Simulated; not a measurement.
Phonons of Ge (space group I4_1/amd) at Γ, N = (0.5, 0.0, 0.0), X = (0.5, 0.5, 0.0), M = (0.5, 0.5, 0.5).

Ge (space group I4_1/amd)

```xyz
2
Lattice="-2.5388 2.5388 1.3894 2.5388 -2.5388 1.3894 2.5388 2.5388 -1.3894" Properties=species:S:1:pos:R:3 pbc="T T T"
Ge     2.5388     0.0000     0.6947
Ge     0.0000     0.0000     1.3894
```

Level of theory: LDA (plane waves to 420 eV, PAW, scalar-relativistic). Harmonic phonons by density-functional perturbation theory on a 20×20×20 k mesh, in cm⁻¹ and rounded to 5; i marks imaginary ones, q is in fractions of the reciprocal vectors of the cell shown, and the three acoustic modes at Γ are left out. Ge was relaxed with its symmetry unable to fall. This structure of Ge comes from the Materials Project and wasn't matched to a measured cell, so whether it has been observed is unchecked; the measured ambient cells at hand have space group No. 227.

```json
[
 {"q": "Γ", "wavenumbers (cm⁻¹)": "75, 180 (×2)"},
 {"q": "N = (0.5, 0.0, 0.0)", "wavenumbers (cm⁻¹)": "75, 75, 90, 150, 165, 180"},
 {"q": "X = (0.5, 0.5, 0.0)", "wavenumbers (cm⁻¹)": "55 (×2), 150 (×2), 160 (×2)"},
 {"q": "M = (0.5, 0.5, 0.5)", "wavenumbers (cm⁻¹)": "60 (×2), 70 (×2), 195 (×2)"}
]
```

The structure shows no imaginary mode at these points (lowest 55 cm⁻¹ at X = (0.5, 0.5, 0.0)); other wave vectors were not tested.

Highest mode: 195 cm⁻¹ at M = (0.5, 0.5, 0.5).
